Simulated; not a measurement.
Input file for the program:

Input:
```yaml
crystal:
  lattice:
    - [0.0, 2.0200319527, 2.0200319527]
    - [2.0200319527, 0.0, 2.0200319527]
    - [2.0200319527, 2.0200319527, 0.0]
  atoms:
    - { symbol: Al, position: [0.0, 0.0, 0.0] }
kpoints:
  mp_grid: { grid: [17, 17, 17] }
  band_path:
    path:
      - [[0.0, 0.0, 0.0], [0.5, 0.0, 0.5], [0.625, 0.25, 0.625]]  # Γ-X-U
      - [[0.375, 0.375, 0.75], [0.0, 0.0, 0.0], [0.5, 0.5, 0.5], [0.5, 0.25, 0.75], [0.5, 0.0, 0.5]]  # K-Γ-L-W-X
    npoints: 18
basis: { xc_grid: 2 }
hamiltonian:
  xc: pbe
  pseudopotentials: { kind: paw }
scf:
  n_extra_bands: 8
  convergence: { dr2_threshold: 0.0000000001 }
  occupations: { method: gaussian, width: 0.1 }
checkpoint: { write: metal.run }
output:
  forces: true
  stress: true
  eigenvalues: true
  cutoff_correction: 700 eV
  dos:
    e_range: [-15.0, 12.0]
    de: 0.05
    nscf_kmesh: { grid: [26, 26, 26] }
    projected: { site_lists: { cell: [Al] } }
```

Output (shortened):

```
Pseudopotential: Al, paw, valence charge 3
Functional definition: PBE
Crystal: 1 atoms, lattice volume = 16.486 Å³
Basis set: ecut = 420 eV, 331 PW (Γ), exchange–correlation on 40×40×40 points (8 copies of the dense FFT grid, shifted against one another)
Bands: 10, of which v1, the nominal top of the filled ones, is band 2 counted from 1 (1 counted from 0)
Symmetry: 48 space group operations
Space group: Fm-3m (ITA 225), of the structure as read, at distance tolerance 2.5e-5 Å
k-points: 165 of 4913
SCF iter   1: F=—  HF=-537.505694 eV  |F-HF|=—  |Δ(HF+E_count)|=         —  Δρ=4.92e-4  dr2=1.47e-5  ethr=1.77e-3  ⟨swp⟩=4.5  Hψ=11161  notcnv=0  defer=37
preconditioner: auto → none
SCF iter   2: F=—  HF=-537.505731 eV  |F-HF|=—  |Δ(HF+E_count)|=   3.64e-5  Δρ=2.45e-4  dr2=3.06e-6  ethr=4.90e-7  ⟨swp⟩=2.0  Hψ=3196  notcnv=0  defer=58
SCF iter   3: F=—  HF=-537.505742 eV  |F-HF|=—  |Δ(HF+E_count)|=   1.11e-5  Δρ=1.82e-5  dr2=5.03e-8  ethr=1.02e-7  ⟨swp⟩=1.9  Hψ=1384  notcnv=0  defer=58
SCF iter   4: F=—  HF=-537.505742 eV  |F-HF|=—  |Δ(HF+E_count)|=   2.29e-7  Δρ=4.92e-6  dr2=4.73e-9  ethr=1.68e-9  ⟨swp⟩=1.0  Hψ=1165  notcnv=0  defer=58
iter 5 did not close the SCF: its close was put off for the readings that it lacked (scf_convergence_deferred on its scf_iter line)
SCF iter   5: F=-537.505742 eV  HF=-537.505742 eV  |F-HF|=5.68e-13  |Δ(HF+E_count)|=   1.62e-9  Δρ=1.16e-7  dr2=2.08e-12  ethr=1.58e-10  ⟨swp⟩=1.0  Hψ=1166  notcnv=0  defer=58
SCF iter   6: F=-537.505742 eV  HF=-537.505742 eV  |F-HF|=1.14e-13  |Δ(HF+E_count)|=  6.48e-12  Δρ=4.33e-8  dr2=3.49e-13  ethr=1.00e-12  ⟨swp⟩=5.2  Hψ=6798  notcnv=0
SCF 1 converged in 6 iterations: F = -537.505742 eV  dr2 = 3.49e-13
NSCF: frozen V_eff on 110 k-points
NSCF: frozen V_eff on 511 k-points
SCF converged after 6 iterations
Free energy (F): -537.505742 eV
Harris-Foulkes:  -537.505742 eV  (|F-HF|=1.14e-13)
Internal energy: -537.503172 eV  (E = F + TS)
E sigma→0 (E₀):  -537.504457 eV
Entropy (-TS):   -0.002570 eV (-2.570 meV/atom)
Estimated correction to a cutoff of 700 eV: -0.000482 eV
Fermi energy:    7.956016 eV
--- Per-component energies (eV) ---
  E_band       = 10.588286
  E_kinetic    = 22.780569
  E_local      = 9.910888  (includes V_loc(G=0)·N_el)
  E_nonlocal   = 10.310515
  E_hartree    = 0.105071
  E_xc         = -39.736272
  E_vxc        = -28.963529  (∫ρ·V_xc dr)
  E_paw        = -467.337541  (= ΣΔE_a)
  E_vpaw       = -3.660296  (= ΣTr[D̂ρ^β])
  E_aug_tail   = -0.000002  (compensation charges beyond the density's cutoff)
  E_ewald      = -73.536398
  E_smearing   = -0.002570  (= −TS)
  E_closure    =  0.000000  (closes the sum)
  Σ components = -537.505742   (vs F -537.505742, Δ=0.00e0)
  [band-id]    e_kinetic+e_local+e_nonlocal+2·e_hartree+e_vxc+e_vpaw+e_augmentation_tail = 10.588286   (vs E_band 10.588286, Δ=-2.67e-7)
--- Forces (eV/Å), atoms counted from 1 ---
  atom   1  Al     0.00000000     0.00000000     0.00000000
  max |Σ_I F_I| component: 0.0 eV/Å
--- Stress (GPa, compression-positive) ---
        0.001529       0.000000       0.000000
        0.000000       0.001529       0.000000
        0.000000       0.000000       0.001529
  P = ⅓ Tr σ = 0.0015 GPa (0.015 kbar)
--- Band table (eV; the first three rows and the last of 165) ---
  k-point 0: bands = ["-3.1796", "20.4802", "20.4802", "20.4802", "22.0808", "22.0808", "22.0808", "24.4617", "27.1605", "27.1605"]
  k-point 1: bands = ["-3.0855", "18.8846", "20.1633", "20.1633", "22.5421", "22.5421", "22.6511", "25.4168", "26.6515", "26.6515"]
  k-point 2: bands = ["-2.8037", "16.5439", "19.6442", "19.6442", "22.6842", "23.4529", "23.4529", "25.6134", "25.6134", "27.5362"]
  k-point 164: bands = ["6.3683", "7.3877", "8.4653", "9.3167", "23.0283", "23.7873", "24.5227", "26.7259", "34.4222", "39.0728"]
```

Cost: very roughly 9 core-seconds on shared cores.

The PBE relaxation kept the symmetry of its start.

Potentials: the later of the program's two PAW sets.

The program is a plane-wave DFT code.
